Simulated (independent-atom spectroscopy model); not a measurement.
**Angle-resolved photoemission from 7.2 nm LiF on SiO₂**

Model calculation of the angle-resolved photoelectron peak ratio of a uniform film on a substrate, with effective attenuation lengths from TPP-2M inelastic mean free paths (nominal band gaps) corrected for elastic scattering by the single-scattering albedo, Dirac-Hartree-Slater cross sections, magic-angle geometry in the dipole approximation. Angles are from the surface normal. Film LiF (2.62 g/cm³) on SiO₂ (2.2 g/cm³), photon energy 1486.7 eV, peaks F 1s (film) and O 1s (substrate).

Attenuation lengths: 2.94 nm for the film peak in the film, 3.42 nm for the substrate peak in the film and 2.59 nm in the substrate.

The ratio is R = R∞·[1 − exp(−d/(L_f cos θ))]/exp(−d/(L_s cos θ)), with L_f and L_s the first two lengths and R∞ = 2.380 the ratio of the bulk signals, which holds the third.

| emission angle (°) | film/substrate ratio |
| --- | --- |
| 0 | 17.9 |
| 10 | 18.5 |
| 20 | 20.8 |
| 30 | 25.5 |
| 40 | 35.7 |
| 45 | 45.4 |
| 50 | 61.8 |
| 55 | 92.5 |
